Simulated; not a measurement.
CaO (rock salt), conventional cell a = b = c = 4.767 Å, α = β = γ = 90.00°. The calculation uses the primitive cell of 2 atoms, to which meshes and values per cell refer.

This relaxed cell (volume V₀) is scaled evenly in all directions, its shape held. Symmetry pins the atoms to their sites.

These are PBEsol (plane waves to 420 eV, PAW, scalar-relativistic) values and carry that method's errors. k mesh 12×12×12 (Γ-centred), Fermi-Dirac smearing 0.05 eV. The energy includes the smearing's −TS. CaO was relaxed with its symmetry unable to fall. The relaxation of CaO began in Cmce and ended in this group. ΔE is measured from the relaxed starting cell.

```csv
V (Å³/atom),ΔE (meV/atom)
11.374,170.9
11.735,112.2
12.096,68.1
12.457,36.4
12.818,15.4
13.179,3.7
13.541,0.0
13.902,3.3
14.263,12.6
14.624,27.2
14.985,46.2
15.346,69.2
15.707,95.6
```

**Question.** What is the fitted pressure derivative B₀′?

**Answer.** 4.4.

**Question.** What bulk modulus B₀ follows from a third-order Birch-Murnaghan fit?

**Answer.** 115 GPa. Check by three points about V = 13.541 Å³/atom, step 0.361: d²E/dV² ≈ (3.7 − 2·0.0 + 3.3) meV / 0.361² = 0.0537 eV/Å⁶, and V·d²E/dV² × 160.2 = 116 GPa.

(A scan under strain: stresses follow from slopes of the energy per volume, elastic moduli from its curvatures.)
